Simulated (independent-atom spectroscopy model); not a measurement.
**X-ray reflectivity of LiF / GaAs**

Model calculation of the specular X-ray reflectivity by Parratt recursion with Névot-Croce roughness and Henke factors; no beam divergence or background; θ is the grazing angle of incidence, not 2θ. Photon energy 10000 eV; layers from the top.

```csv
layer,density (g/cm³),thickness (nm),roughness of its top (nm)
LiF,2.37,4.87,0.23
GaAs,5.32,substrate,0.44
```

```
θ (°)  log₁₀ R
  0.1     0.00
 0.15    -0.01
  0.2    -0.02
 0.25    -0.49
  0.3    -1.65
 0.35    -2.58
  0.4    -3.86
 0.45    -3.52
  0.5    -3.13
 0.55    -2.99
  0.6    -2.97
 0.65    -3.00
  0.7    -3.08
 0.75    -3.19
  0.8    -3.34
 0.85    -3.53
  0.9    -3.76
 0.95    -4.05
    1    -4.43
 1.05    -4.97
  1.1    -5.75
 1.15    -5.43
  1.2    -4.98
 1.25    -4.74
  1.3    -4.62
 1.35    -4.57
  1.4    -4.57
 1.45    -4.61
  1.5    -4.70
 1.55    -4.82
  1.6    -4.98
 1.65    -5.18
  1.7    -5.43
 1.75    -5.73
  1.8    -6.01
 1.85    -6.11
  1.9    -5.98
 1.95    -5.83
    2    -5.72
 2.05    -5.65
  2.1    -5.64
 2.15    -5.65
  2.2    -5.70
 2.25    -5.79
  2.3    -5.90
 2.35    -6.03
  2.4    -6.18
 2.45    -6.34
  2.5    -6.49
 2.55    -6.57
  2.6    -6.60
 2.65    -6.58
  2.7    -6.55
 2.75    -6.53
  2.8    -6.52
 2.85    -6.54
  2.9    -6.58
 2.95    -6.63
    3    -6.71
 3.05    -6.79
```

The reflectivity stays below one half from 0.25° on. Away from its ends the grid shows 4 minima deeper than 0.02 in log₁₀ R, and log₁₀ R is -6.8 at 3.05°.
